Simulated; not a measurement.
Input:

Input:
```yaml
crystal:
  lattice:
    - [2.9249532673, 0.0, 0.0]
    - [-1.4624766336, 2.5330838343, 0.0]
    - [0.0, 0.0, 38.0]
  periodic: [true, true, false]
  atoms:
    - { symbol: F, position: [0.0, 0.0, 0.4251525065] }
    - { symbol: Ta, position: [0.6666666667, 0.3333333333, 0.4640326442] }
    - { symbol: N, position: [0.0, 0.0, 0.5] }
    - { symbol: Ta, position: [0.3333333333, 0.6666666667, 0.5359673558] }
    - { symbol: F, position: [0.0, 0.0, 0.5748474935] }
kpoints:
  mp_grid: { grid: [24, 24, 1] }
hamiltonian:
  xc: r2scan
  dispersion: d4
  pseudopotentials: { kind: paw }
scf:
  occupations: { method: gaussian, width: 0.05 }
relax:
  f_tol: 0.002
  max_steps: 80
  cell: { stress_2d_tol: 0.01 }
output:
  eigenvalues: true
```

Output (shortened):

```
Pseudopotential: F, paw, valence charge 7
Pseudopotential: Ta, paw, valence charge 13
Pseudopotential: N, paw, valence charge 5
Functional definition: r2SCAN
Crystal: 5 atoms, lattice volume = 281.548 Å³
Basis set: ecut = 500 eV, 7207 PW (Γ), exchange–correlation on 96×96×1152 points (64 copies of the dense FFT grid, shifted against one another)
Bands: 28, of which v1, the nominal top of the filled ones, is band 23 counted from 1 (22 counted from 0)
Symmetry: 12 space group operations
Space group: P-3m1 (ITA 164), of the structure as read, at distance tolerance 6.6e-5 Å
k-points: 61 of 576
SCF iter   1: F=—  HF=-21896.044612 eV  |F-HF|=—  |Δ(HF+E_count)|=         —  Δρ=5.79e-3  dr2=8.10e-2  dr2_τ=2.47e-1  ethr=1.77e-3  ⟨swp⟩=12.9  Hψ=13494  notcnv=0
preconditioner: auto → LDOS
SCF iter   2: F=—  HF=-21896.243511 eV  |F-HF|=—  |Δ(HF+E_count)|=   1.99e-1  Δρ=3.57e-3  dr2=3.72e-2  dr2_τ=3.65e-3  ethr=1.80e-4  ⟨swp⟩=4.2  Hψ=5073  notcnv=0  defer=57
SCF iter   3: F=—  HF=-21896.237073 eV  |F-HF|=—  |Δ(HF+E_count)|=   6.44e-3  Δρ=8.98e-4  dr2=1.56e-3  dr2_τ=3.14e-4  ethr=8.27e-5  ⟨swp⟩=3.8  Hψ=4107  notcnv=0  defer=57
SCF iter   4: F=—  HF=-21896.237694 eV  |F-HF|=—  |Δ(HF+E_count)|=   6.21e-4  Δρ=1.51e-4  dr2=7.47e-5  dr2_τ=1.35e-5  ethr=3.46e-6  ⟨swp⟩=3.2  Hψ=3902  notcnv=0  defer=57
SCF iter   5: F=—  HF=-21896.237702 eV  |F-HF|=—  |Δ(HF+E_count)|=   8.48e-6  Δρ=6.43e-5  dr2=8.33e-6  dr2_τ=1.06e-6  ethr=1.66e-7  ⟨swp⟩=3.5  Hψ=3999  notcnv=0  defer=56
SCF iter   6: F=—  HF=-21896.237703 eV  |F-HF|=—  |Δ(HF+E_count)|=   1.02e-6  Δρ=1.75e-5  dr2=5.51e-7  dr2_τ=1.01e-7  ethr=1.85e-8  ⟨swp⟩=3.3  Hψ=3777  notcnv=0  defer=56
SCF iter   7: F=-21896.237704 eV  HF=-21896.237704 eV  |F-HF|=7.88e-8  |Δ(HF+E_count)|=   7.94e-7  Δρ=5.32e-6  dr2=5.48e-8  dr2_τ=5.52e-9  ethr=2.22e-10  ⟨swp⟩=19.2  Hψ=13501  notcnv=0
SCF 1 converged in 7 iterations: F = -21896.237704 eV  dr2 = 5.48e-8
relax step   1: F+E_penalty+E_count = -21896.23770402 eV  Δ(F+E_penalty+E_count) = +0.000e0 eV  max|allowed force component| = 1.043e-1 eV/Å  Δτ_max = 0.0000 Å  P = -0.210 N/m  Ω = 281.548 Å³  fix = [c, alpha, beta]  reactions: c  0.000 N/m  (7 SCF iters, dr2 …
Crystal: 5 atoms, lattice volume = 280.181 Å³
Basis set: ecut = 500 eV, 7183 PW (Γ), exchange–correlation on 96×96×1152 points (64 copies of the dense FFT grid, shifted against one another)
iter 1 solved again at ethr=4.12e-6 eV; its pass at ethr=3.10e-3 eV (dr2=1.85e-3 eV) is discarded
SCF iter   1: F=—  HF=-21896.229141 eV  |F-HF|=—  |Δ(HF+E_count)|=         —  Δρ=1.07e-3  dr2=1.68e-3  dr2_τ=4.13e-2  ethr=4.12e-6  ⟨swp⟩=4.6  Hψ=16804  notcnv=0  defer=1
preconditioner: auto → LDOS
SCF iter   2: F=—  HF=-21896.239053 eV  |F-HF|=—  |Δ(HF+E_count)|=   9.91e-3  Δρ=4.30e-4  dr2=6.81e-4  dr2_τ=5.72e-5  ethr=3.72e-6  ⟨swp⟩=3.9  Hψ=4839  notcnv=0
SCF iter   3: F=—  HF=-21896.238852 eV  |F-HF|=—  |Δ(HF+E_count)|=   2.01e-4  Δρ=1.38e-4  dr2=3.52e-5  dr2_τ=5.17e-6  ethr=1.51e-6  ⟨swp⟩=3.0  Hψ=3636  notcnv=0
SCF iter   4: F=—  HF=-21896.238839 eV  |F-HF|=—  |Δ(HF+E_count)|=   1.33e-5  Δρ=4.15e-5  dr2=3.29e-6  dr2_τ=4.02e-7  ethr=7.81e-8  ⟨swp⟩=3.5  Hψ=4129  notcnv=0
SCF iter   5: F=-21896.238838 eV  HF=-21896.238838 eV  |F-HF|=5.69e-8  |Δ(HF+E_count)|=   3.68e-7  Δρ=7.14e-6  dr2=1.21e-7  dr2_τ=1.30e-8  ethr=1.11e-9  ⟨swp⟩=16.2  Hψ=12774  notcnv=0
the search or the solves at the SCF's close seem to have found levels that the self-consistency loop had missed (the run counts 1) …
SCF 2 converged in 5 iterations: F = -21896.238838 eV  dr2 = 1.21e-7
relax step   2: F+E_penalty+E_count = -21896.23883844 eV  Δ(F+E_penalty+E_count) = -1.134e-3 eV  max|allowed force component| = 1.798e-2 eV/Å  Δτ_max = 0.0135 Å  P = +0.205 N/m  Ω = 280.181 Å³  energy of the carried Pulay correction = +2.180e-4 eV  fix = [c, …
Crystal: 5 atoms, lattice volume = 280.677 Å³
iter 1 solved again at ethr=2.17e-7 eV; its pass at ethr=3.10e-3 eV (dr2=9.75e-5 eV) is discarded
SCF iter   1: F=—  HF=-21896.237845 eV  |F-HF|=—  |Δ(HF+E_count)|=         —  Δρ=2.42e-4  dr2=8.55e-5  dr2_τ=2.67e-3  ethr=2.17e-7  ⟨swp⟩=5.4  Hψ=16543  notcnv=0
preconditioner: auto → LDOS
SCF iter   2: F=—  HF=-21896.238889 eV  |F-HF|=—  |Δ(HF+E_count)|=   1.04e-3  Δρ=1.03e-4  dr2=2.92e-5  dr2_τ=2.99e-6  ethr=1.90e-7  ⟨swp⟩=4.1  Hψ=4658  notcnv=0
SCF iter   3: F=—  HF=-21896.238877 eV  |F-HF|=—  |Δ(HF+E_count)|=   1.23e-5  Δρ=3.37e-5  dr2=1.93e-6  dr2_τ=2.87e-7  ethr=6.50e-8  ⟨swp⟩=3.1  Hψ=3673  notcnv=0
SCF iter   4: F=—  HF=-21896.238877 eV  |F-HF|=—  |Δ(HF+E_count)|=   7.18e-8  Δρ=5.23e-6  dr2=6.50e-8  dr2_τ=1.10e-8  ethr=4.29e-9  ⟨swp⟩=3.2  Hψ=3860  notcnv=0
SCF iter   5: F=-21896.238877 eV  HF=-21896.238877 eV  |F-HF|=7.19e-9  |Δ(HF+E_count)|=   1.75e-8  Δρ=1.86e-6  dr2=4.61e-9  dr2_τ=8.21e-10  ethr=9.49e-11  ⟨swp⟩=15.0  Hψ=11795  notcnv=0
SCF 3 converged in 5 iterations: F = -21896.238877 eV  dr2 = 4.61e-9
relax step   3: F+E_penalty+E_count = -21896.23887667 eV  Δ(F+E_penalty+E_count) = -3.823e-5 eV  max|allowed force component| = 1.104e-2 eV/Å  Δτ_max = 0.0041 Å  P = -0.042 N/m  Ω = 280.677 Å³  energy of the carried Pulay correction = +1.388e-4 eV  fix = [c, …
Crystal: 5 atoms, lattice volume = 280.613 Å³
iter 1 solved again at ethr=3.80e-9 eV; its pass at ethr=3.10e-3 eV (dr2=1.71e-6 eV) is discarded
SCF iter   1: F=—  HF=-21896.238882 eV  |F-HF|=—  |Δ(HF+E_count)|=         —  Δρ=2.24e-5  dr2=1.73e-6  dr2_τ=2.57e-5  ethr=3.80e-9  ⟨swp⟩=5.1  Hψ=16541  notcnv=0
preconditioner: auto → LDOS
SCF iter   2: F=—  HF=-21896.238893 eV  |F-HF|=—  |Δ(HF+E_count)|=   1.10e-5  Δρ=6.28e-6  dr2=1.19e-7  dr2_τ=3.52e-8  ethr=3.80e-9  ⟨swp⟩=3.7  Hψ=3977  notcnv=0
SCF iter   3: F=—  HF=-21896.238893 eV  |F-HF|=—  |Δ(HF+E_count)|=   1.45e-7  Δρ=2.59e-6  dr2=2.15e-8  dr2_τ=1.83e-9  ethr=2.65e-10  ⟨swp⟩=3.5  Hψ=4119  notcnv=0
SCF iter   4: F=-21896.238893 eV  HF=-21896.238893 eV  |F-HF|=5.29e-9  |Δ(HF+E_count)|=  2.58e-10  Δρ=6.16e-7  dr2=4.52e-10  dr2_τ=2.51e-10  ethr=1.69e-11  ⟨swp⟩=11.2  Hψ=10889  notcnv=0
SCF 4 converged in 4 iterations: F = -21896.238893 eV  dr2 = 4.52e-10
relax step   4: F+E_penalty+E_count = -21896.23889300 eV  Δ(F+E_penalty+E_count) = -1.633e-5 eV  max|allowed force component| = 4.966e-4 eV/Å  Δτ_max = 0.0004 Å  P = +0.004 N/m  Ω = 280.613 Å³  energy of the carried Pulay correction = +1.489e-4 eV  fix = [c, …
Crystal: 5 atoms, lattice volume = 280.613 Å³
iter 1 solved again at ethr=2.84e-7 eV; its pass at ethr=3.10e-3 eV (dr2=1.28e-4 eV) is discarded
SCF iter   1: F=—  HF=-21896.238740 eV  |F-HF|=—  |Δ(HF+E_count)|=         —  Δρ=6.60e-6  dr2=1.59e-8  dr2_τ=7.18e-8  ethr=2.84e-7  ⟨swp⟩=7.7  Hψ=23110  notcnv=0
preconditioner: auto → LDOS
SCF iter   2: F=—  HF=-21896.238741 eV  |F-HF|=—  |Δ(HF+E_count)|=   2.06e-7  Δρ=1.39e-6  dr2=5.03e-9  dr2_τ=7.93e-10  ethr=3.54e-11  ⟨swp⟩=6.7  Hψ=7470  notcnv=0
SCF iter   3: F=—  HF=-21896.238741 eV  |F-HF|=—  |Δ(HF+E_count)|=  8.73e-11  Δρ=4.63e-7  dr2=2.15e-10  dr2_τ=4.08e-11  ethr=1.12e-11  ⟨swp⟩=3.4  Hψ=3665  notcnv=0
SCF iter   4: F=—  HF=-21896.238741 eV  |F-HF|=—  |Δ(HF+E_count)|=  5.60e-10  Δρ=1.52e-7  dr2=4.28e-11  dr2_τ=7.43e-12  ethr=4.78e-13 (applied; sched 1.00e-12)  ⟨swp⟩=3.3  Hψ=4092  notcnv=0
SCF iter   5: F=—  HF=-21896.238741 eV  |F-HF|=—  |Δ(HF+E_count)|=   1.07e-9  Δρ=3.39e-8  dr2=2.31e-12  dr2_τ=3.87e-13  ethr=9.50e-14 (applied; sched 1.00e-12)  ⟨swp⟩=3.6  Hψ=4021  notcnv=0
SCF iter   6: F=-21896.238741 eV  HF=-21896.238741 eV  |F-HF|=9.82e-11  |Δ(HF+E_count)|=  7.02e-10  Δρ=7.06e-9  dr2=1.25e-13  dr2_τ=2.22e-14  ethr=1.00e-12  ⟨swp⟩=15.0  Hψ=13667  notcnv=0
SCF 5 converged in 6 iterations: F = -21896.238741 eV  dr2 = 1.25e-13
relax step   5: F+E_penalty+E_count = -21896.23874061 eV  Δ(F+E_penalty+E_count) = +1.524e-4 eV  max|allowed force component| = 4.550e-4 eV/Å  Δτ_max = 0.0000 Å  P = +0.005 N/m  Ω = 280.613 Å³  fix = [c, alpha, beta]  reactions: c +0.000 N/m  stress off …
basis re-selected at this cell: Δ(F+E_penalty+E_count) = +1.524e-4 eV, ΔP = +0.001 N/m vs the last step
the relaxation is at rest under the 12 symmetry operations that the run kept from its start: a minimum is not shown …
SCF converged after 6 iterations
Stability not checked: this state was not tested for a lower state beside it, because too few of the mixer's solves of this state at the end of the SCF gave a …
Free energy (F): -21896.238741 eV
Harris-Foulkes:  -21896.238741 eV  (|F-HF|=9.82e-11)
Internal energy: -21896.237298 eV  (E = F + TS)
E sigma→0 (E₀):  -21896.238019 eV
Entropy (-TS):   -0.001442 eV (-0.288 meV/atom)
Fermi energy:    -3.645694 eV
--- Per-component energies (eV) ---
  E_band       = -1224.283160
  E_kinetic    = 1289.350130
  E_local      = -182065.907885  (includes V_loc(G=0)·N_el)
  E_nonlocal   = 219.960673
  E_hartree    = 90225.557111
  E_xc         = -629.057500
  E_vxc        = -763.226562  (∫ρ·V_xc dr)
  E_paw        = -17381.195519  (= ΣΔE_a)
  E_vpaw       = -399.676607  (= ΣTr[D̂ρ^β])
  E_aug_tail   = 0.002136  (compensation charges beyond the density's cutoff)
  E_vtau       = 44.100798  (kinetic-family band-sum trace: ∫τ·v_τ [+ j·A + Jᵃ·Aᵃ] dr)
  E_ewald      = 86446.936451
  E_disp       = -0.277988  (pairwise vdW)
  E_core_change = -1.604908  (= ΣΔE_core)
  E_smearing   = -0.001442  (= −TS)
  E_closure    =  0.000000  (closes the sum)
  Σ components = -21896.238741   (vs F -21896.238741, Δ=0.00e0)
  [band-id]    e_kinetic+e_local+e_nonlocal+2·e_hartree+e_vxc+e_vpaw+e_augmentation_tail+e_vtau = -1224.283095   (vs E_band -1224.283160, Δ=6.49e-5)
--- Forces (eV/Å), atoms counted from 1 ---
  atom   1  F      0.00000000     0.00000000    -0.00020530
  atom   2  Ta     0.00000000     0.00000000    -0.00045500
  atom   3  N      0.00000000     0.00000000     0.00000000
  atom   4  Ta     0.00000000     0.00000000     0.00045500
  atom   5  F      0.00000000     0.00000000     0.00020530
  max |Σ_I F_I| component: 9.25e-18 eV/Å
--- 2D stress c σ (N/m, compression-positive) ---
        0.005290       0.000000       0.000000
        0.000000       0.005290       0.000000
        0.000000       0.000000       0.000000
  P = ½ c Tr σ = 0.0053 N/m
--- Band table (eV; the first three rows and the last of 61) ---
  k-point 0: bands = ["-75.4779", "-75.4589", "-41.9855", "-41.6155", "-40.7835", "-40.7835", "-40.7671", "-40.7671", "-32.2495", "-32.2154", "-22.9427", "-14.6710", "-13.1224", "-11.9851", "-11.9851", "-11.9808", "-11.9808", "-11.1873", "-9.9761", "-9.9761", …
  k-point 1: bands = ["-75.4764", "-75.4575", "-41.9799", "-41.6129", "-40.8042", "-40.7887", "-40.7875", "-40.7705", "-32.2438", "-32.2111", "-22.9264", "-14.6263", "-13.1150", "-12.0332", "-12.0195", "-11.9894", "-11.9818", "-11.1767", "-10.0555", …
  k-point 2: bands = ["-75.4718", "-75.4534", "-41.9632", "-41.6052", "-40.8648", "-40.8463", "-40.8035", "-40.7807", "-32.2273", "-32.1986", "-22.8790", "-14.4979", "-13.0944", "-12.1626", "-12.1324", "-12.0011", "-11.9877", "-11.1582", "-10.2702", …
  k-point 60: bands = ["-75.3700", "-75.3700", "-41.6689", "-41.5820", "-41.5820", "-41.5513", "-41.4181", "-41.4181", "-31.9713", "-31.9648", "-21.8999", "-13.6782", "-13.6782", "-13.0707", "-13.0707", "-12.7932", "-12.7099", "-11.7352", "-11.7352", …
--- Relaxed structure (4 steps of the walk, 4 accepted, 1 SCFs on fresh bases) ---
  F+E_penalty+E_count = -21896.23874061 eV   max|allowed force component| = 4.550e-4 eV/Å   (the final SCF, on the basis selected at the relaxed cell)
  cell:  # Å, volume = 280.6130 Å³
    - [2.9200933960467172, -2.8819684016158846e-11, 1.0691866619431889e-96]
    - [-1.4600466979984004, 2.5288750624140413, -2.138730436595632e-96]
    - [1.389051018622424e-95, -2.4064426604394076e-95, 38.0]
  atoms:
    - { symbol: F, position: [0.0, 0.0, 0.42489489307884226] }
    - { symbol: Ta, position: [0.6666666666666667, 0.33333333333333326, 0.46380190191090587] }
    - { symbol: N, position: [0.0, 0.0, 0.4999999999999999] }
    - { symbol: Ta, position: [0.3333333333333333, 0.6666666666666666, 0.5361980980890939] }
    - { symbol: F, position: [0.0, 0.0, 0.5751051069211576] }
```

Cost: roughly 8 core-minutes on shared cores.

The layer was typed in or built on a layer type; whether it exists free-standing was not checked. The cell was relaxed with r²SCAN+D4 under the symmetry of its start; whether a distortion lowers the energy is not shown. No spin polarisation was allowed. Scalar-relativistic: spin–orbit coupling is off unless named, which matters more the heavier the elements.

Potentials: the later of the program's two PAW sets.

The program is a plane-wave DFT code.
